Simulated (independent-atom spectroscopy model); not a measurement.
# Angle-resolved photoemission from 3.1 nm WO₃ on GaN

Simulated: angle-resolved photoelectron peak ratio of a uniform film on a substrate, with effective attenuation lengths from TPP-2M inelastic mean free paths (nominal band gaps) corrected for elastic scattering by the single-scattering albedo, Dirac-Hartree-Slater cross sections, magic-angle geometry in the dipole approximation. Angles are from the surface normal. Film WO₃ (6.4 g/cm³) on GaN (6.15 g/cm³), photon energy 5414.7 eV, peaks W 3d5/2 (film) and Ga 2s (substrate).

Attenuation lengths: 4.57 nm for the film peak in the film, 5.13 nm for the substrate peak in the film and 5.36 nm in the substrate.

The ratio is R = R∞·[1 − exp(−d/(L_f cos θ))]/exp(−d/(L_s cos θ)), with L_f and L_s the first two lengths and R∞ = 1.364 the ratio of the bulk signals, which holds the third.

| emission angle (°) | film/substrate ratio |
| --- | --- |
| 0 | 1.23 |
| 10 | 1.25 |
| 20 | 1.33 |
| 30 | 1.49 |
| 40 | 1.76 |
| 45 | 1.98 |
| 50 | 2.28 |
| 55 | 2.71 |
